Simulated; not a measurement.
AlB₂:
```cif
data_AlB2
_chemical_formula_sum 'Al1 B2'
_space_group_name_H-M_alt 'P6/mmm'
_space_group_IT_number 191
_space_group_name_Hall '-P 6 2'
_cell_length_a 2.99547
_cell_length_b 2.99547
_cell_length_c 3.26216
_cell_angle_alpha 90.000
_cell_angle_beta 90.000
_cell_angle_gamma 120.000
loop_
_atom_site_label
_atom_site_type_symbol
_atom_site_symmetry_multiplicity
_atom_site_Wyckoff_symbol
_atom_site_fract_x
_atom_site_fract_y
_atom_site_fract_z
_atom_site_occupancy
Al1 Al 1 a 0.00000 0.00000 0.00000 1
B1 B 2 d 0.33333 0.66667 0.50000 1
```

Relaxed at zero pressure with r²SCAN (plane waves, PAW).

The volume is raised by 3 % and shape and atoms relax at that volume. What pressure results, and how do the axes share the change?

-5.0 GPa; a 0.7 %, b 0.7 %, c 1.5 %; the energy rises by 4 meV/atom.

Give the new structure.


Space group P6/mmm (No. 191); a = 3.0169 Å, b = 3.0169 Å, c = 3.3124 Å, α = 90.00°, β = 90.00°, γ = 120.00°

```json
[
 {"atom": "Al", "site": "1a", "symmetry": "6/mmm", "x": "0.0000", "y": "0.0000", "z": "0.0000"},
 {"atom": "B", "site": "2d", "symmetry": "-6m2", "x": "0.3333", "y": "0.6667", "z": "0.5000"}
]
```

The phase is kept; no other phase was compared at this pressure.

Symmetry was held in the r²SCAN relaxation; of distortions, only those at the zone centre were tested.

Potentials: the later of the program's two PAW sets.
